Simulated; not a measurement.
This cell of TaS2 (CdI2 type) is off equilibrium:

```yaml
crystal:
  lattice:
    - [3.36644, 0.00000, 0.00000]
    - [-1.68322, 2.91543, 0.00000]
    - [0.00000, 0.00000, 5.95434]
  atoms:
    - { symbol: Ta, position: [0.00000, 0.00000, 0.00000] }
    - { symbol: S, position: [0.33333, 0.66667, 0.25511] }
    - { symbol: S, position: [0.57458, 0.33333, 0.69283] }
```

These are r2SCAN+rVV10 (plane waves to 500 eV, PAW, scalar-relativistic) values and carry that method's errors. k mesh 13×13×7 (Γ-centred), Fermi-Dirac smearing 0.05 eV. The energy includes the smearing's −TS. Stress and pressure are positive under compression. With partly filled bands, energies and forces of such displacements shift with the k mesh and the smearing. Spin-orbit coupling is left out, though Ta is heavy. TaS2 is run without spin polarisation. TaS2 was relaxed with its symmetry unable to fall.

**Question.** Predict the force on every atom, in eV/Å.

**Answer.** 
```tsv
atom	Fx	Fy	Fz
Ta1	-0.336	-0.068	-2.295
S2	-0.399	0.004	-0.730
S3	0.735	0.064	3.026
```

**Question.** Give the stress tensor in GPa and the pressure.

**Answer.** 
```
   -5.0     -0.1     -4.2
   -0.1     -5.7     -0.4
   -4.2     -0.4    -15.0
```
The pressure, a third of the trace, is -8.5 GPa.

**Question.** In it atom 3 sits (-0.310, 0.000, -0.310) Å away from its relaxed site. What is its energy relative to the relaxed cell?

**Answer.** 705 meV/cell.

(A displaced cell: forces are minus the slopes of the energy, force constants its curvatures, and phonons follow from these.)
